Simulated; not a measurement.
TiP: reading a single point

```yaml
crystal:
  lattice:
    - [3.47839, 0.00000, 0.00000]
    - [-1.73920, 3.01238, 0.00000]
    - [0.00000, 0.00000, 11.63425]
  atoms:
    - { symbol: Ti, position: [0.33333, 0.66667, 0.12500] }
    - { symbol: Ti, position: [0.66667, 0.33333, 0.62500] }
    - { symbol: Ti, position: [0.33333, 0.66667, 0.37500] }
    - { symbol: Ti, position: [0.66667, 0.33333, 0.87500] }
    - { symbol: P, position: [0.00000, 0.00000, 0.00000] }
    - { symbol: P, position: [0.00000, 0.00000, 0.50000] }
    - { symbol: P, position: [0.66667, 0.33333, 0.25000] }
    - { symbol: P, position: [0.33333, 0.66667, 0.75000] }
```

The numbers come from plane-wave PAW DFT: PBE, no spin polarisation, 420 eV, 8×8×3 Γ-centred k points, gaussian occupations (width 0.0188 eV). Nothing was relaxed.

- Charges: Bader charges in e: Ti +1.40, P -1.44 to -1.36. In the mean Ti gives up most and P takes most.
- Formation energy: -1.17 eV an atom against the elements' usual phases (free molecules for gases, crystals otherwise, with no correction for O₂ or N₂), so it is bound against them; other compounds may still compete. Relaxing would lower it.
- Stress: The pressure is 3.7 GPa (compression positive), so with the atoms held at these fractions the cell would first expand; the forces are large, so a full relaxation may end otherwise. The principal stresses 2.9, 2.9, 5.2 GPa differ, so its shape would change too.
- At the Fermi level: It is a metal, with about 4.1 states/eV a cell as the mean within 0.25 eV of the Fermi level, mostly Ti d (87 %).

Origin: a database entry at a rescaled volume. Caveats: many states at the Fermi level without spin polarisation, so a magnetic state may lie lower.

The run behind this (8 atoms in its input) needed 57 s (wall time) on one thread (processor not recorded). The program was a development build.
